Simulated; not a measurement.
## CmPd, relaxed from a CuAu-type start to space group Pm-3m (read at 0.02 Å)

Computed with an electronic-structure code (plane waves, PAW, 420 eV cutoff): PBE+U (U_eff = 4 eV on Cm 5f), scalar-relativistic, collinear spin, 8×8×8 k-mesh, Gaussian smearing of 0.05 eV; PAW files: the program's generated set soft_2.

```cif
data_structure
_symmetry_space_group_name_H-M 'P 1'
_symmetry_Int_Tables_number 1
_cell_length_a 3.5910
_cell_length_b 3.5910
_cell_length_c 3.5888
_cell_angle_alpha 90.000
_cell_angle_beta 90.000
_cell_angle_gamma 90.000
_cell_volume 46.28
loop_
_atom_site_label
_atom_site_type_symbol
_atom_site_fract_x
_atom_site_fract_y
_atom_site_fract_z
_atom_site_occupancy
Cm1 Cm 0.00000 0.00000 0.00000 1
Pd1 Pd 0.50000 0.50000 0.50000 1
```

The start was a prototype's sites filled with these elements, not a measured cell.

The geometry is fixed. Moments are started on Cm in several ways. q is the propagation vector of an order in a doubled cell, in units of this cell's reciprocal vectors; doubled cells take an equivalent mesh or are counted from a ferromagnetic run in the same cell, unless said otherwise. Energies count from the first row, the state in which the cell was relaxed.

The starts:
- ferromagnetic
- no spin polarisation
- antiparallel, q = (0, 0, 1/2)
- antiparallel, q = (0, 1/2, 0)
- antiparallel, q = (0, 1/2, 1/2)

Problem. Which start ends lowest?

Solution. Lowest: ferromagnetic.

```tsv
start	largest typed moment (μB)	ΔE (meV/atom)	gap on the mesh (eV)	P (GPa)	final spin moments (μB)
ferromagnetic	7.64*	0.0	metal	0.0	Cm 7.00; Pd 0.07
no spin polarisation	0.00	3122.7	metal	-0.8	none
antiparallel, q = (0, 0, 1/2)	7.00*	11.9	metal	0.3	Cm 6.94, -6.94
antiparallel, q = (0, 1/2, 0)	7.00*	11.9	metal	0.3	Cm 6.94, -6.94
antiparallel, q = (0, 1/2, 1/2)	7.00*	4.9	metal	0.1	Cm 6.96, -6.96
```

A star marks runs that didn't start from the typed moments alone: they went on from the state of an earlier run.

The program noted a lower state or an instability beside: antiparallel, q = (0, 0, 1/2); antiparallel, q = (0, 1/2, 0). The lower rows of the table may be what it saw.

The row without spin polarisation prices the pairing of the open shell's electrons, in one of several fillings that the shell can take under U, not a magnetic ordering energy.

Only orders that fit these small cells were tried, so the real crystal's order may be another.

These numbers lack spin–orbit coupling. Site moments are of spin, integrated over atomic spheres.

The open shells may stand above their lowest state.

Timing: 7 of the runs behind this (inputs of 2 to 4 atoms) took 9.6 to 29 s of wall time each (median 22 s), on 2 threads (processor not recorded). Among them: PBE+U single point (5 runs, 2 to 4 atoms), 9.6 to 29 s each; PBE+U fixed-volume relaxation (2 atoms), 26 s. This isn't a like-for-like benchmark. The program was a development build.
